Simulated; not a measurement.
## Scan of one atom of the cell for YN (rock salt)

Starting cell, YN (rock salt):

```
YN
1.0
    0.00000     4.89571     4.89571
    2.44786     0.00000     2.44786
    2.44786     2.44786     0.00000
N Y
2 2
Cartesian
  0.00000   0.00000   0.00000
  0.00000   2.44786   2.44786
  2.44786   2.44786   2.44786
  2.44786   4.89571   4.89571
```

In each cell atom 1 (N, nearest neighbour Y at 2.448 Å; its periodic images, 3.5 Å or more away, move with it) moves by s·(0.577, 0.577, 0.577) (along Cartesian [111]), the rest being held.

These are r2SCAN (plane waves to 500 eV, PAW, scalar-relativistic) values and carry that method's errors. k mesh 9×9×9 (Γ-centred), Fermi-Dirac smearing 0.05 eV. E stands for the smeared free energy. Stress and pressure are positive under compression. F∥ is the force on the atom along that direction. F⊥ is the part of the force across the line. The PAW data are the program's earlier set. YN is run without spin polarisation. YN was relaxed with its symmetry unable to fall. The zero of ΔE is the undisplaced structure.

```
s (Å)   ΔE (eV/cell)  P (GPa)  |F⊥| (eV/Å)  F∥ (eV/Å)
------  ------------  -------  -----------  ---------
-0.490         0.642     5.78        0.778      2.647
-0.392         0.408     3.73        0.604      2.123
-0.294         0.227     2.09        0.441      1.575
-0.196         0.099     0.92        0.288      1.029
-0.098         0.025     0.23        0.143      0.504
0.000          0.000     0.01        0.000      0.000
0.098          0.025     0.23        0.143     -0.504
0.196          0.099     0.92        0.288     -1.029
0.294          0.227     2.09        0.441     -1.575
0.392          0.408     3.73        0.604     -2.123
0.490          0.642     5.78        0.778     -2.647
```

Summary:

| Property | Result |
|---|---|
| Energy at s = 0.490 Å | 642 meV/cell |
| Force along the line at s = -0.490 Å | 2.65 eV/Å |
| Symmetry of the curve | even: the same for both signs |
| Shape of the curve | a single well with its minimum at or next to zero displacement |
| Force constant k = d²E/ds² at s = 0 (finite differences) | 5.10 eV/Å² |
| Harmonic estimate at the end of the scan | ½ks² = 613 meV/cell against the computed 642 meV/cell, so the well is close to harmonic there |

(For displaced atoms, the force is minus the slope of the energy, and its curvature is a force constant, which sets phonon frequencies.)
